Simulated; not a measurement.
Co (fcc (Cu type)), relaxed and computed with several functionals (plane waves, PAW).

```json
[
 {"functional": "r²SCAN", "a (Å)": "3.512", "spin order and moments (μB)": "ferromagnetic; net 1.84 per atom; largest site about 1.9"},
 {"functional": "PBE+D3(BJ)", "a (Å)": "3.487", "spin order and moments (μB)": "ferromagnetic; net 1.63 per atom; largest site about 1.7"},
 {"functional": "PBEsol", "a (Å)": "3.468", "spin order and moments (μB)": "ferromagnetic; net 1.62 per atom; largest site about 1.7"},
 {"functional": "LDA", "a (Å)": "3.427", "spin order and moments (μB)": "ferromagnetic; net 1.56 per atom; largest site about 1.6"},
 {"functional": "PBE", "a (Å)": "?", "spin order and moments (μB)": "?"},
 {"functional": "r²SCAN+D4", "a (Å)": "3.502", "spin order and moments (μB)": "ferromagnetic; net 1.83 per atom; largest site about 1.9"}
]
```

### Question
Some entries are withheld; supply them.

### Answer

- PBE, a (Å): 3.520
- PBE, spin order and moments (μB): ferromagnetic; net 1.64 per atom; largest site about 1.7

Spin orders computed, not proven ground states: Co, fcc (Cu type) with r²SCAN ferromagnetic; Co, fcc (Cu type) with PBE+D3(BJ) ferromagnetic; Co, fcc (Cu type) with PBEsol ferromagnetic; Co, fcc (Cu type) with LDA ferromagnetic; Co, fcc (Cu type) with PBE ferromagnetic; Co, fcc (Cu type) with r²SCAN+D4 ferromagnetic. Not the usual ambient phase: Co, fcc (Cu type). All cells were relaxed under the symmetry of their starts (and spin orders); stability against distortions was not tested throughout.

Potentials: the later of the program's two PAW sets.

The program is a plane-wave DFT code.
